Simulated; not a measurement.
Monolayer MoSe2 (trimerised 1T (√3×√3)-type, P31m in the vacuum cell, 9 atoms) is relaxed with PBE (plane waves, PAW). What in-plane lattice and thickness result?

a = 5.892 Å; 3.50 Å between the outermost nuclei.

Electronic character: no gap, with almost no states at the Fermi level. Work function: 5.03 from the upper, 4.74 eV from the lower vacuum level. Step of the vacuum level across the layer: 0.28 eV. Gap with spin–orbit coupling: about 0.08 eV on the mesh and path.

The layer was typed in or built on a layer type; whether it exists free-standing was not checked. Symmetry was held in the PBE relaxation; whether a distortion lowers the energy is not shown. No spin polarisation was allowed. A small band overlap can be real or an error of a semilocal functional. Scalar-relativistic: spin–orbit coupling is off unless named, which matters more the heavier the elements.

Potentials: the later of the program's two PAW sets.
